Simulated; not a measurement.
A geometry of AlCu away from equilibrium: the start of the relaxation of a generated cell, AlCu built in the AFLOW prototype AB_oP8_62_c_c (B29, as in SnS). All values below come from PBEsol (plane waves to 420 eV, PAW, scalar-relativistic). Γ-centred k-mesh 4×10×9 on the run's cell (coarser than for final values), Fermi–Dirac smearing 0.05 eV.

```xyz
8
Lattice="9.2486 0.0000 0.0000 0.0000 3.2941 0.0000 0.0000 0.0000 3.5812" Properties=species:S:1:pos:R:3:forces:R:3 pbc="T T T" free_energy=-28448.941 pressure_GPa=19.8
Al     5.7283     0.8235     1.3630   -2.6198    0.0000    2.1653
Al     1.1040     0.8235     0.4276   -2.6198    0.0000   -2.1653
Al     3.5203     2.4706     2.2182    2.6198    0.0000   -2.1653
Al     8.1446     2.4706     3.1536    2.6198    0.0000    2.1653
Cu     3.2435     0.8235     0.0720    1.9799    0.0000    2.1592
Cu     7.8678     0.8235     1.7186    1.9799    0.0000   -2.1592
Cu     6.0051     2.4706     3.5092   -1.9799    0.0000   -2.1592
Cu     1.3808     2.4706     1.8626   -1.9799    0.0000    2.1592
```

Positions in Å, forces in eV/Å, free energy of the cell in eV (comparable only within this code, potentials and settings). Largest force: 3.40 eV/Å, on Al1, Al2, Al3, Al4 (atoms numbered as listed); the geometry lies 0.74 eV/atom above the end of its relaxation.

No spin polarisation in the result.

The run could not lose the symmetry of its start, so the end can be a saddle point.

The end of the path is a generated cell of AlCu: the first start was made by placing the elements on the sites of a structure type, and the end was not matched to a known phase here, so it may be hypothetical.
